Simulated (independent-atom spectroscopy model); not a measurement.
Simulated ion backscattering from a thin film (Rutherford cross sections with L'Ecuyer screening, mean atomic weights, no energy loss or resonances); ideal resolution, and atoms about as light as the ion give no peak. Conditions: 1.5 MeV ⁴He ions, scattering angle 170°.

Problem. Every element of the compound shows at least one peak. Which elements are present, and in what ratio?

```tsv
energy (keV)	relative intensity
110	1.6
379	5.5
544	75.7
849	36.1
1097	100.0
```

In this model the signal per atom, relative to the largest, is 0.00778 for the peak at 110, 0.0548 for the peak at 379, 0.108 for the peak at 544, 0.361 for the peak at 849, 1.00 for the peak at 1097.

Solution. Li₂VSiCO₇. Assignments: 110 Li, 379 C, 544 O, 849 Si, 1097 V. Intensity over signal per atom gives Li 1.6/0.00778 ≈ 200, C 5.5/0.0548 ≈ 100, O 75.7/0.108 ≈ 700, Si 36.1/0.361 ≈ 100, V 100.0/1.00 ≈ 100, in the ratio 2 : 1 : 7 : 1 : 1.
